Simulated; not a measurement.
Relaxed candidate structures of Bi:

**A**
```
Bi
1.0
    3.25364     0.00000     0.00000
    0.00000     3.25364     0.00000
    0.00000     0.00000     3.25364
Bi
1
Direct
  0.00000   0.00000   0.00000
```

**B**
```cif
data_Bi8
_chemical_formula_sum 'Bi8'
_space_group_name_H-M_alt 'P 1'
_space_group_IT_number 1
_cell_length_a 6.35021
_cell_length_b 6.35021
_cell_length_c 6.35021
_cell_angle_alpha 90.000
_cell_angle_beta 90.000
_cell_angle_gamma 90.000
loop_
_space_group_symop_operation_xyz
  'x, y, z'
loop_
_atom_site_label
_atom_site_type_symbol
_atom_site_fract_x
_atom_site_fract_y
_atom_site_fract_z
_atom_site_occupancy
Bi1 Bi 0.25000 0.00000 0.50000 1
Bi2 Bi 0.75000 0.00000 0.50000 1
Bi3 Bi 0.00000 0.50000 0.25000 1
Bi4 Bi 0.00000 0.50000 0.75000 1
Bi5 Bi 0.50000 0.25000 0.00000 1
Bi6 Bi 0.50000 0.75000 0.00000 1
Bi7 Bi 0.00000 0.00000 0.00000 1
Bi8 Bi 0.50000 0.50000 0.50000 1
```

**C**
```
Bi
1.0
   -4.11109     4.11109     4.11109
    4.11109    -4.11109     4.11109
    4.11109     4.11109    -4.11109
Bi
8
Direct
  0.36012   0.36012   0.36012
  0.50000   0.00000   0.13988
  0.00000   0.13988   0.50000
  0.13988   0.50000   0.00000
  0.86012   0.86012   0.86012
  0.50000   0.00000   0.63988
  0.00000   0.63988   0.50000
  0.63988   0.50000   0.00000
```

**D**
```
Bi
1.0
    5.66002     0.00000     0.00000
   -2.83001     4.90172     0.00000
    0.00000     0.00000     3.40411
Bi
3
Direct
  0.00000   0.00000   0.00000
  0.33333   0.66667   0.50000
  0.66667   0.33333   0.50000
```

**E**
```
CELL_PARAMETERS angstrom
      5.41043     0.00000     0.00000
     -2.70521     4.68557     0.00000
      0.00000     0.00000     7.09889
ATOMIC_POSITIONS crystal
  Bi 0.33333 0.66667 0.03617
  Bi 0.66667 0.33333 0.53617
  Bi 0.66667 0.33333 0.96383
  Bi 0.33333 0.66667 0.46383
```

**F**
```
CELL_PARAMETERS angstrom
      6.82647     0.00000     0.00000
     -3.41323     5.91189     0.00000
      0.00000     0.00000     6.47959
ATOMIC_POSITIONS crystal
  Bi 0.48108 0.96217 0.75000
  Bi 0.51892 0.48108 0.25000
  Bi 0.03783 0.51892 0.75000
  Bi 0.51892 0.03783 0.25000
  Bi 0.48108 0.51892 0.75000
  Bi 0.96217 0.48108 0.25000
```

Rank these by energy per atom (lowest first), as r2SCAN (plane waves to 500 eV, PAW, scalar-relativistic) gives it.

A (reference), E (+0.05 eV/atom), F (+0.09 eV/atom), C (+0.11 eV/atom), D (+0.18 eV/atom), B (+0.31 eV/atom)

The lowest structure calculated, R-3m, hR2, AFLOW prototype A_hR2_166_c (A7, as in As), is not among these; it lies 0.06 eV/atom below the lowest of them. Probably no minimum, since a slightly shaken restart fell lower: Pm-3n, cP8 (by 0.37 eV/atom, to R-3m). 2 runs with a doubtful electronic state, a coarser numerical grid, an end not at rest or a source that can't be used are left out. 1 generated cell of layers, chains or molecules, poorly bound without dispersion, is left out. Each run could gain symmetry but not lose that of its start, so entries can be saddle points. All of these are generated cells (placed on structure types, drawn at random, substituted or restacked) that were not matched to a known phase here. Energies are at zero temperature and pressure, without zero-point motion. No spin polarisation in the result.
